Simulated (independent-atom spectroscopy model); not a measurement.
Microprobe k-ratios of Mg₂C₃

Material: Mg₂C₃, density 2.562 g/cm³ (from a cell in the Crystallography Open Database). k-ratios are calculated against notional pure-element standards by Monte Carlo with 8000 tracks; absorption is included, secondary fluorescence is not, and H to Be give no line. Absorption of lines under 1 keV comes from tables that are poor there, so their k-ratios are uncertain by tens of per cent; lines near an edge of the matrix are ill-defined too.

Beam 15 keV at normal incidence, take-off angle 40°.

```
 line  mass share (%)  k-ratio  k / mass fraction  escaping fraction  mean depth (nm)
Mg Kα            57.4    0.501               0.87               0.79              770
 C Kα            42.6    0.100               0.23               0.10              840
```

Run: 0.45 s of CPU time on 1 thread of Intel(R) Xeon(R) Processor @ 2.60GHz (shared host), peak memory 0.87 GiB. The time includes the standards where they had not yet been cached.
